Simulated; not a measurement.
With DFT-PBEsol with PAW potentials, AlCrB in the orthorhombic phase (Cmcm; Al on 4c, B on 4c, Cr on 4c) relaxes to a = 2.967 Å, b = 13.831 Å, c = 2.946 Å. Against the elements it lies at -39 kJ/mol-atom, with no fitted shifts.

Electronic character: metallic (no gap). The magnetic state found is non-magnetic (starting moments vanished).

The start of the workflow was typed in or built on a structure type; neither database checked (COD, Materials Project) lists it. Its standing as an ambient phase is unchecked. Symmetry was held in the PBEsol relaxation; its stability against distortions is not shown here. The workflow began spin-polarised and lost its moments. The references are the lowest solids computed at this level, not always the standard phases.

Potentials: the earlier of the program's two PAW sets. The files were generated under PBE; for other functionals the program regenerates the frozen cores, and for LDA and PBEsol the local potential too.
